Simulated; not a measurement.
SnO2 (rutile)

```xyz
6
Lattice="4.7692 0.0000 0.0000 0.0000 4.7692 0.0000 0.0000 0.0000 3.2120" Properties=species:S:1:pos:R:3 pbc="T T T"
Sn     0.0000     0.0000     0.0000
Sn     2.3846     2.3846     1.6060
O      3.8453     3.8453     1.6060
O      0.9239     0.9239     1.6060
O      1.4607     3.3085     0.0000
O      3.3085     1.4607     0.0000
```

E(V) scan at fixed shape, V₀ the volume above. The atoms relax within the cell's symmetry.

Level of theory: PBEsol (plane waves to 420 eV, PAW, scalar-relativistic). k mesh 6×6×8 (Γ-centred), Fermi-Dirac smearing 0.05 eV. Energies are smeared free energies. Compression counts positive. With the shape held, the modulus is that of even scaling; a crystal free to change shape is softer. SnO2 was relaxed with its symmetry unable to fall. The relaxation of SnO2 began in Imma and ended in this group. ΔE is measured from the relaxed starting cell.

```csv
V (Å³/atom),ΔE (meV/atom),P (GPa)
11.446,30.3,14.1
11.628,16.4,10.1
11.811,7.1,6.4
11.994,1.7,3.1
12.176,0.0,0.0
12.359,1.6,-2.8
12.541,6.3,-5.4
12.724,13.7,-7.7
12.907,23.7,-9.8
```

Key numbers:

The pressure at the smallest volume comes out as 14.1 GPa. The energy cost of the largest compression is 30.3 meV/atom and the energy cost of the largest expansion is 23.7 meV/atom. The bulk modulus at fixed cell shape B₀ (third-order Birch-Murnaghan fit) comes out as 195 GPa and the pressure derivative B₀′ (fit) comes out as 5.1. The equilibrium volume of the fit comes out as 12.18 Å³/atom and the pressure for 5 % compression (fit) is 11.4 GPa.

(A scan under strain: stresses follow from slopes of the energy per volume, elastic moduli from its curvatures.)
